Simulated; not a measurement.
Relaxed TiSe$_{2}$ (CdI2 type):

```yaml
crystal:
  lattice:
    - [3.43761, 0.00000, 0.00000]
    - [-1.71880, 2.97705, 0.00000]
    - [0.00000, 0.00000, 11.61484]
  atoms:
    - { symbol: Ti, position: [0.00000, 0.00000, 0.00000] }
    - { symbol: Ti, position: [0.00000, 0.00000, 0.50000] }
    - { symbol: Se, position: [0.33333, 0.66667, 0.13246] }
    - { symbol: Se, position: [0.33333, 0.66667, 0.63246] }
    - { symbol: Se, position: [0.66667, 0.33333, 0.36754] }
    - { symbol: Se, position: [0.66667, 0.33333, 0.86754] }
```

A phonon eigenvector at A = (0.0, 0.0, 0.5) is frozen into this cell: atom i moves by Q times the vector below, so Q is the largest atomic displacement, in Å. The cell is held. It is one choice among 2 degenerate patterns. (q is in reciprocal vectors of the primitive cell; the cell shown is doubled to hold the pattern.)

| atom | x | y | z |
|---|---|---|---|
| Ti1 | 0.000 | 0.946 | 0.000 |
| Ti2 | 0.000 | -0.946 | 0.000 |
| Se3 | 0.000 | 1.000 | 0.000 |
| Se4 | 0.000 | -1.000 | 0.000 |
| Se5 | 0.000 | -1.000 | 0.000 |
| Se6 | 0.000 | 1.000 | 0.000 |

These are LDA (plane waves to 420 eV, PAW, scalar-relativistic) values and carry that method's errors. k mesh 16×16×4 (Γ-centred), Fermi-Dirac smearing 0.05 eV. Energies are smeared free energies. With partly filled bands, energies and forces of such displacements shift with the k mesh and the smearing. TiSe2 is run without spin polarisation. TiSe2 was relaxed with its symmetry unable to fall. The zero of ΔE is the undisplaced structure. The last digit holds for this mesh only.

```json
[
 {"Q (Å)": "-0.1000", "ΔE (meV/cell)": "9.79"},
 {"Q (Å)": "-0.0833", "ΔE (meV/cell)": "withheld"},
 {"Q (Å)": "-0.0667", "ΔE (meV/cell)": "4.37"},
 {"Q (Å)": "-0.0500", "ΔE (meV/cell)": "2.46"},
 {"Q (Å)": "-0.0333", "ΔE (meV/cell)": "1.09"},
 {"Q (Å)": "-0.0167", "ΔE (meV/cell)": "0.27"},
 {"Q (Å)": "0.0000", "ΔE (meV/cell)": "0.00"},
 {"Q (Å)": "0.0167", "ΔE (meV/cell)": "0.27"},
 {"Q (Å)": "0.0333", "ΔE (meV/cell)": "1.09"},
 {"Q (Å)": "0.0500", "ΔE (meV/cell)": "2.46"},
 {"Q (Å)": "0.0667", "ΔE (meV/cell)": "4.37"},
 {"Q (Å)": "0.0833", "ΔE (meV/cell)": "withheld"},
 {"Q (Å)": "0.1000", "ΔE (meV/cell)": "9.79"}
]
```

### Question
Fit an even polynomial form (powers 2, 4) to the given rows and predict ΔE at Q = -0.0833.

### Answer
Least squares on the 11 given rows: ΔE = (984.9)·Q² + (-588.6)·Q⁴, in meV/cell with Q in Å; root-mean-square residual 0.002 meV/cell. At -0.0833 the fit gives 6.81 meV/cell; the calculation gives 6.81 meV/cell, the same to the digits shown. The quadratic term alone would give 6.83 meV/cell.

(For displaced atoms, the force is minus the slope of the energy, and its curvature is a force constant, which sets phonon frequencies.)
